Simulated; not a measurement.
HfC:
```yaml
crystal:
  lattice:
    - [2.86880, 0.00000, 0.00000]
    - [0.00000, 2.86880, 0.00000]
    - [0.00000, 0.00000, 2.86880]
  atoms:
    - { symbol: Hf, position: [0.00000, 0.00000, 0.00000] }
    - { symbol: C, position: [0.50000, 0.50000, 0.50000] }
```

Relaxed with PBEsol. Special points in fractions of this cell's reciprocal vectors: Γ (0.000, 0.000, 0.000); X (0.000, 0.500, 0.000); M (0.500, 0.500, 0.000); R (0.500, 0.500, 0.500).

Q: List the band energies nearest the Fermi level at these points for PBEsol in a plane-wave PAW code.

A: In eV from the Fermi level; about four levels below and three above (degenerate sets whole), none deeper than 8.9 eV; … stands for higher levels left out; points with the same levels are listed once.

| k | below | above |
|---|---|---|
| Γ | -2.04 -2.04 | 1.17 1.17 1.17 |
| X | -6.91 -1.11 -1.11 -0.81 | 6.94 7.07 … |
| M | -2.60 -2.60 -1.21 | 2.06 3.18 3.18 |
| R | -7.00 -5.72 -5.72 -5.72 | 9.06 9.06 9.06 |

Space group Pm-3m (CsCl type). A made-up cell: these elements were put on the sites of a structure type; neither database checked (COD, Materials Project) lists it. It is not the phase usual at ambient conditions (space group No. 225). Symmetry was held in the PBEsol relaxation. At this level the phase is mechanically unstable. The run is not spin-polarised. Spin–orbit coupling is left out wherever it is not named.

Potentials: the earlier of the program's two PAW sets. The files were generated under PBE; for other functionals the program regenerates the frozen cores, and for LDA and PBEsol the local potential too.
